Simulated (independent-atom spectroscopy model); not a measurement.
**X-ray reflectivity of NiO / Rh / Be / Sc / Si**

Model calculation of the specular X-ray reflectivity by Parratt recursion with Névot-Croce roughness and Henke factors; no beam divergence or background; θ is the grazing angle of incidence, not 2θ. Photon energy 10000 eV; layers from the top.

```csv
layer,density (g/cm³),thickness (nm),roughness of its top (nm)
NiO,6.3,2.01,0.67
Rh,10.72,20.1,0.12
Be,1.79,4.8,0.84
Sc,2.6,1.97,0.62
Si,2.33,substrate,0.66
```

| θ (°) | log₁₀ R |
| --- | --- |
| 0.08 | -0.02 |
| 0.11 | -0.02 |
| 0.14 | -0.03 |
| 0.17 | -0.04 |
| 0.2 | -0.05 |
| 0.23 | -0.06 |
| 0.26 | -0.07 |
| 0.29 | -0.09 |
| 0.32 | -0.13 |
| 0.35 | -0.22 |
| 0.38 | -0.78 |
| 0.41 | -1.06 |
| 0.44 | -0.99 |
| 0.47 | -1.76 |
| 0.5 | -2.24 |
| 0.53 | -1.62 |
| 0.56 | -1.76 |
| 0.59 | -2.50 |
| 0.62 | -3.53 |
| 0.65 | -2.48 |
| 0.68 | -2.42 |
| 0.71 | -2.76 |
| 0.74 | -3.66 |
| 0.77 | -3.88 |
| 0.8 | -3.34 |
| 0.83 | -3.33 |
| 0.86 | -3.56 |
| 0.89 | -3.78 |
| 0.92 | -3.80 |
| 0.95 | -3.92 |
| 0.98 | -4.32 |
| 1.01 | -4.21 |
| 1.04 | -3.80 |
| 1.07 | -3.72 |
| 1.1 | -3.99 |
| 1.13 | -5.04 |
| 1.16 | -4.59 |
| 1.19 | -3.97 |
| 1.22 | -3.87 |
| 1.25 | -4.07 |

The reflectivity stays below one half from 0.38° on. Away from its ends the grid shows 6 minima deeper than 0.02 in log₁₀ R, and log₁₀ R is -4.1 at 1.25°.
